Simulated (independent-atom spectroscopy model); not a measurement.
**BaFeO₃: X-ray fluorescence**

Material: BaFeO₃, density 6.165 g/cm³ (from a cell in the Crystallography Open Database). Simulated primary fluorescence of a thick homogeneous sample (Sherman equation, xraylib cascade cross sections); no secondary enhancement or detector response. Only a fixed set of main lines is modelled (Kα, Kβ; from Sc Lℓ, Lη, Lα, Lβ1-4,6,15, Lγ1-3; from Gd Mα and Mβ, which are rough), and Siegbahn partners within 80 eV are merged at their weighted mean. Lines under 1 keV or 0.3 % are left out.

Input settings:

```yaml
task: "xrf"
elements: ["Ba", "Fe", "O"]
counts: [1, 1, 3]
density: 6.165   # g/cm^3
photon_energy: 40.0   # keV
incidence_angle: 60   # deg
take_off_angle: 40   # deg
```

Conditions: 40 keV photons, incidence 60°, take-off 40° from the surface.

```tsv
energy (keV)	assignment	relative intensity	depth (μm)
4.465	Ba Lα1,2	0.80	4.1
4.827	Ba Lβ1	0.50	5.0
31.817	Ba Kα2	53.6	59
32.194	Ba Kα1	100.0	60
36.353	Ba Kβ1,3	32.7	67
37.257	Ba Kβ2	7.1	68
```

The depth is the 1/e sampling depth of each line in this geometry.

No peak is listed for Fe, O: its lines are not excited, lie outside the range or fall under the cut.
